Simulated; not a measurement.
GaPO4:
```cif
data_Ga3O12P3
_chemical_formula_sum 'Ga3 P3 O12'
_space_group_name_H-M_alt 'P3121'
_space_group_IT_number 152
_space_group_name_Hall 'P 31 2"'
_cell_length_a 4.90533
_cell_length_b 4.90533
_cell_length_c 11.08115
_cell_angle_alpha 90.000
_cell_angle_beta 90.000
_cell_angle_gamma 120.000
loop_
_atom_site_label
_atom_site_type_symbol
_atom_site_symmetry_multiplicity
_atom_site_Wyckoff_symbol
_atom_site_fract_x
_atom_site_fract_y
_atom_site_fract_z
_atom_site_occupancy
Ga1 Ga 3 b 0.54373 0.54373 0.50000 1
P1 P 3 a 0.54388 0.54388 0.00000 1
O1 O 6 c 0.40846 0.27377 0.37171 1
O2 O 6 c 0.31884 0.40790 0.10783 1
```

Relaxed at zero pressure with r²SCAN (plane waves, PAW).

**Question.** The volume is raised by 3 % and shape and atoms relax at that volume. What pressure results, and how do the axes share the change?

**Answer.** -1.1 GPa; a 1.2 %, b 1.2 %, c 0.6 %; the energy rises by 1 meV/atom.

**Question.** The gap sampled on the k-mesh is 5.42 eV before. And after?

**Answer.** 5.35 eV.

**Question.** Give the new structure.

**Answer.** 
Space group P3₁21 (No. 152); a = b = 4.9633 Å, c = 11.1487 Å, α = β = 90.00°, γ = 120.00°

```json
[
 {"atom": "Ga", "site": "3b", "symmetry": ".2.", "x": "0.5402", "y": "0.5402", "z": "0.5000"},
 {"atom": "P", "site": "3a", "symmetry": ".2.", "x": "0.5394", "y": "0.5394", "z": "0.0000"},
 {"atom": "O", "site": "6c", "symmetry": "1", "x": "0.4121", "y": "0.2681", "z": "0.3741"},
 {"atom": "O", "site": "6c", "symmetry": "1", "x": "0.3123", "y": "0.4095", "z": "0.1060"}
]
```

The phase is kept; no other phase was compared at this pressure.

Space group P3_121. The workflow started from a Materials Project entry (that database holds measured and hypothetical structures alike); the Crystallography Open Database files this formula in space group No. 152, but the cells were not matched. Its standing as an ambient phase is unchecked. Symmetry was held in the r²SCAN relaxation; its stability against distortions is not shown here. Scalar-relativistic: spin–orbit coupling is off unless named, which matters more the heavier the elements.

Potentials: the earlier of the program's two PAW sets. The files were generated under PBE; for other functionals the program regenerates the frozen cores, and for LDA and PBEsol the local potential too.
